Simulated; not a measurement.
TiS$_{2}$:
```cif
data_S2Ti
_chemical_formula_sum 'Ti1 S2'
_space_group_name_H-M_alt 'P 1'
_space_group_IT_number 1
_cell_length_a 3.35072
_cell_length_b 3.35072
_cell_length_c 5.63748
_cell_angle_alpha 90.000
_cell_angle_beta 90.000
_cell_angle_gamma 120.000
loop_
_space_group_symop_operation_xyz
  'x, y, z'
loop_
_atom_site_label
_atom_site_type_symbol
_atom_site_fract_x
_atom_site_fract_y
_atom_site_fract_z
_atom_site_occupancy
Ti1 Ti 0.00000 0.00000 0.00000 1
S1 S 0.66667 0.33333 0.25272 1
S2 S 0.33333 0.66667 0.74728 1
```

Relaxed with PBEsol.

Problem. Decompose the optical modes at the zone centre into irreducible representations, and say which are infrared and Raman allowed.

Solution. Point group -3m: Γ_opt = A1g + A2u + Eg + Eu. Infrared: A2u, Eu. Raman: A1g, Eg.

Problem. Assign frequencies (DFPT, plane-wave PAW PBEsol).

Solution. Eu 180, Eg 242, A1g 332, A2u 377 cm⁻¹.

Space group P-3m1 (CdI2 type). The cell was relaxed with PBEsol under the symmetry of its start. The workflow began spin-polarised and lost its moments. A crystal of weakly bound layers computed without a dispersion correction: the cell and the soft elastic constants depend strongly on that. As this level gives no gap, phonon frequencies hold no LO–TO term and depend on the k-mesh and smearing (Fermi–Dirac, 0.1 eV here).

Potentials: the earlier of the program's two PAW sets. The files were generated under PBE; for other functionals the program regenerates the frozen cores, and for LDA and PBEsol the local potential too.
